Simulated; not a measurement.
GeO2 (rutile, P4_2/mnm) under volume change, PBEsol (plane waves, PAW), shape and atoms relaxed at each volume.

| V (Å³/atom) | E − E(relaxed) (meV/atom) | P (GPa) | gap on the k-mesh (eV) |
|---|---|---|---|
| 8.577 | ? | ? | ? |
| 8.859 | 27.1 | 16.38 | 2.35 |
| 9.142 | ? | ? | ? |
| 9.425 | 0.0 | 0.01 | 1.57 |
| 9.708 | 5.5 | -5.97 | 1.25 |
| 9.990 | 20.3 | -10.67 | 1.00 |
| 10.273 | 42.4 | -14.19 | 0.81 |

Q: What belongs in the gaps?

A: 
- 8.577, E − E(relaxed) (meV/atom): 65.2
- 8.577, P (GPa): 27.20
- 8.577, gap on the k-mesh (eV): 2.82
- 9.142, E − E(relaxed) (meV/atom): 6.4
- 9.142, P (GPa): 7.40
- 9.142, gap on the k-mesh (eV): 1.93

Q: What does a third-order Birch–Murnaghan fit give for V₀, B₀ and B′?

A: V₀ = 9.43 Å³/atom, B₀ = 217 GPa, B′ = 6.1.

Q: How does the gap respond to pressure near equilibrium?

A: dE_g/d ln V ≈ -11.0 eV, so dE_g/dP = −(dE_g/d ln V)/B₀ ≈ 51 meV/GPa (for the gap sampled on this mesh).

Symmetry was held in the PBEsol relaxation; phonons on a q-mesh show no instability. Spin–orbit coupling is left out wherever it is not named.

Potentials: the later of the program's two PAW sets.
